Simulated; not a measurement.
## ZrO$_{2}$: computed property card

ZrO2:
```yaml
crystal:
  lattice:
    - [5.21319, 0.00000, 0.00000]
    - [0.00000, 5.01478, 0.00000]
    - [0.00000, 0.00000, 5.02991]
  atoms:
    - { symbol: Zr, position: [0.96849, 0.73223, 0.75346] }
    - { symbol: Zr, position: [0.03151, 0.26777, 0.25346] }
    - { symbol: Zr, position: [0.46849, 0.26777, 0.75346] }
    - { symbol: Zr, position: [0.53151, 0.73223, 0.25346] }
    - { symbol: O, position: [0.63195, 0.92819, 0.89012] }
    - { symbol: O, position: [0.36805, 0.07181, 0.39012] }
    - { symbol: O, position: [0.13195, 0.07181, 0.89012] }
    - { symbol: O, position: [0.86805, 0.92819, 0.39012] }
    - { symbol: O, position: [0.76569, 0.46050, 0.00042] }
    - { symbol: O, position: [0.23431, 0.53950, 0.50042] }
    - { symbol: O, position: [0.26569, 0.53950, 0.00042] }
    - { symbol: O, position: [0.73431, 0.46050, 0.50042] }
```

Space group Pca2_1 (No. 29); conventional cell a = 5.2132 Å, b = 5.0148 Å, c = 5.0299 Å, α = 90.00°, β = 90.00°, γ = 90.00°.

Method: the unnamed program at the LDA level (PAW). The cell and atoms are relaxed at this level. Other levels are named where they apply.

Cell and energy:

```json
{
 "volume_per_atom": "10.96 Å³",
 "density": "6.22 g/cm³",
 "Formation energy from the elements (no fitted shifts)": "-3613 meV/atom"
}
```

Electronic structure:

```json
{
  "band_gap": "3.88 eV (indirect)",
  "valence_band_maximum": "at Γ",
  "conduction_band_minimum": "off the standard path, at k = (0.255, 0.422, 0.375) in fractions of the reciprocal vectors",
  "smallest_direct_gap_on_the_standard_path": "3.99 eV",
  "electron_effective_mass": "1.2, 2.1, 3.4 mₑ (principal values)"
}
```

The cell was relaxed with LDA under the symmetry of its start. The run is not spin-polarised. The references are the lowest solids computed at this level, not always the standard phases (solids in place of the gases). Scalar-relativistic: spin–orbit coupling is off unless named, which matters more the heavier the elements.

Potentials: the later of the program's two PAW sets.
